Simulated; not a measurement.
Al$_{2}$HgSe$_{4}$:
```xyz
7
Lattice="-2.8648 2.8648 5.3875 2.8648 -2.8648 5.3875 2.8648 2.8648 -5.3875" Properties=species:S:1:pos:R:3 pbc="T T T"
Al     2.8648     0.0000     2.6937
Al     0.0000     0.0000     5.3875
Hg     0.0000     0.0000     0.0000
Se     4.1413     1.4941    -1.5097
Se     1.4941     1.5884     1.5097
Se    -1.2764     1.3707     3.8777
Se     1.3707     1.2764     6.8972
```

PBEsol (plane waves, PAW) gives a gap of 1.47 eV without spin–orbit coupling, maximum at Γ, minimum at Γ.

Task: What happens when spin–orbit coupling is switched on?

Result: The gap drops by 0.12 eV, to 1.35 eV; maximum at Γ, minimum at Γ.

Task: Give the electron effective mass with spin–orbit coupling.

Result: 0.13, 0.13, 0.26 mₑ (principal values).

Space group I-4. The workflow started from a Materials Project entry (that database holds measured and hypothetical structures alike); the Crystallography Open Database files this formula in space group No. 82, but the cells were not matched. Whether it is the stable phase at ambient conditions was not checked. Symmetry was held in the PBEsol relaxation; its stability against distortions is not shown here.

Potentials: the later of the program's two PAW sets.
